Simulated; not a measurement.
Values for one crystal, relaxed and computed with plane-wave PAW PBEsol; other levels are named.

| Item | Result |
|---|---|
| Volume per atom | 26.05 Å³ |
| Band gap | 0.73 eV (direct) |
| Hill bulk and shear moduli | 59.2 and 38.8 GPa |
| Valence-band maximum | at L |
| Pressure derivative B′ | 4.8 |
| Mechanical stability | stable (all eigenvalues of C positive) |
| Zone-centre stability | no imaginary mode at Γ |

**Question.** Which of these materials gives this?
A. B, α-B12
B. C, Fd-3m (C on 32e)
C. C, P6_122 (C on 6b)
D. Ge, Fd-3m (Ge on 8b, Ge on 32e, Ge on 96g)

**Answer.** D, Ge, Fd-3m (Ge on 8b, Ge on 32e, Ge on 96g)

The first step of the workflow began from a Materials Project structure, measured or hypothetical. Its sites differ from those of the usual phase in this space group: another stacking or structure type. The PBEsol relaxation kept the symmetry of its start. Spin–orbit coupling is left out wherever it is not named.

Potentials: the earlier of the program's two PAW sets. The files were generated under PBE; for other functionals the program regenerates the frozen cores, and for LDA and PBEsol the local potential too.
